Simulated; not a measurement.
TiSi₂ (Cmcm), relaxed with r²SCAN (plane waves, PAW): a = 3.5273 Å, b = 13.5220 Å, c = 3.5656 Å, α = β = γ = 90.00°.

- ΔH_f (eV/atom) = -0.54

Question: The same phase is relaxed and computed with PBE in the same code. What are the cell and these values now?

Answer: a = 3.5461 Å, b = 13.5669 Å, c = 3.5792 Å, α = 90.00°, β = 90.00°, γ = 90.00°.

- ΔH_f (eV/atom) = -0.56

All cells were relaxed under the symmetry of their starts (and spin orders); stability against distortions was not tested throughout. Rows with no word on spin ran without spin polarisation.

Potentials: the earlier of the program's two PAW sets.

The program is a plane-wave DFT code.

Formation energies count from the lowest solids of the elements computed at the same level, not from gases.
